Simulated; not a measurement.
InSe:
```
InSe
1.0
    5.84911     2.05177     0.00000
   -5.84911     2.05177     0.00000
   -1.66440     0.00000     4.54011
In Se
2 2
Direct
  0.11251   0.88749   0.95892
  0.88749   0.11251   0.04108
  0.34093   0.65907   0.34373
  0.65907   0.34093   0.65627
```

Relaxed with r²SCAN+D4.

Task: Give charges and volumes of the independent atoms from Bader basins, DFT-r²SCAN+D4 with PAW potentials.

Result: 

```tsv
atom	Bader charge (e)	Bader volume (Å³)
In1	+0.83	23.2
Se3	-0.83	31.2
```

Space group C2/m. The first step of the workflow began from a Materials Project structure, measured or hypothetical; the Crystallography Open Database copy checked does not list it. It is not the phase usual at ambient conditions (space group No. 194). The cell was relaxed with r²SCAN+D4 under the symmetry of its start; its stability against distortions is not shown here.

Potentials: the later of the program's two PAW sets.
